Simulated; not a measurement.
## V₂CF₂ as a free-standing sheet: computed properties

V$_{2}$CF$_{2}$:
```xyz
5
Lattice="2.9862 0.0000 0.0000 -1.4931 2.5861 0.0000 0.0000 0.0000 35.0000" Properties=species:S:1:pos:R:3 pbc="T T F"
F      0.0000     1.7241    15.2002
V      1.4931     0.8620    16.4809
C      0.0000     0.0000    17.5000
V      0.0000     1.7241    18.5191
F      1.4931     0.8620    19.7998
```
The layer is periodic in x and y and isolated along z.

Method: plane-wave PAW PBE. Lattice and atoms are relaxed at this level; other levels are named.

### Structure

| Quantity | Value |
|---|---|
| In-plane lattice | a = 2.986 Å |
| Distance between the outermost nuclei | 4.60 Å |

### Electronic structure

| Item | Result |
|---|---|
| Electronic character | metallic |
| Work function | 5.34 eV |

### Phonons

| Quantity | Result |
|---|---|
| Highest zone-centre frequency | 22.72 THz |
| Dynamical stability at Γ | no clearly imaginary mode |

Space group P-3m1 (M2XT2 MXene (fcc sites)-type). The layer was typed in or built on a layer type; whether it exists free-standing was not checked. The cell was relaxed with PBE under the symmetry of its start. The workflow began spin-polarised and lost its moments. No Hubbard U is applied. The compound may be a true metal, but semilocal functionals without U, or a wrong spin order, can also close a gap. As this level gives no gap, phonon frequencies hold no LO–TO term and depend on the k-mesh and smearing (Fermi–Dirac, 0.1 eV here).

Potentials: the later of the program's two PAW sets.
